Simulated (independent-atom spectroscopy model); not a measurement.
X-ray reflectivity of NbN / SrTiO₃

Model calculation of the specular X-ray reflectivity by Parratt recursion with Névot-Croce roughness and Henke factors; no beam divergence or background; θ is the grazing angle of incidence, not 2θ. Photon energy 8047.8 eV; layers from the top.

```
 layer  density (g/cm³)  thickness (nm)  roughness of its top (nm)
   NbN             7.57            11.6                       0.54
SrTiO₃             5.12       substrate                       0.37
```

(θ (°), log₁₀ R): (0.100, -0.01), (0.150, -0.02), (0.200, -0.03), (0.250, -0.04), (0.300, -0.07), (0.350, -0.20), (0.400, -0.45), (0.450, -0.90), (0.500, -1.56), (0.550, -1.99), (0.600, -1.87), (0.650, -1.85), (0.700, -1.99), (0.750, -2.27), (0.800, -2.69), (0.850, -3.05), (0.900, -2.98), (0.950, -2.83), (1.000, -2.82), (1.050, -2.93), (1.100, -3.18), (1.150, -3.57), (1.200, -3.93), (1.250, -3.83), (1.300, -3.63), (1.350, -3.57), (1.400, -3.64), (1.450, -3.84), (1.500, -4.19), (1.550, -4.67), (1.600, -4.70), (1.650, -4.41), (1.700, -4.26), (1.750, -4.27), (1.800, -4.41), (1.850, -4.71), (1.900, -5.23), (1.950, -5.66), (2.000, -5.24), (2.050, -4.97)

The reflectivity stays below one half from 0.4° on. Away from its ends the grid shows 5 minima deeper than 0.02 in log₁₀ R, and log₁₀ R is -5.0 at 2.05°.
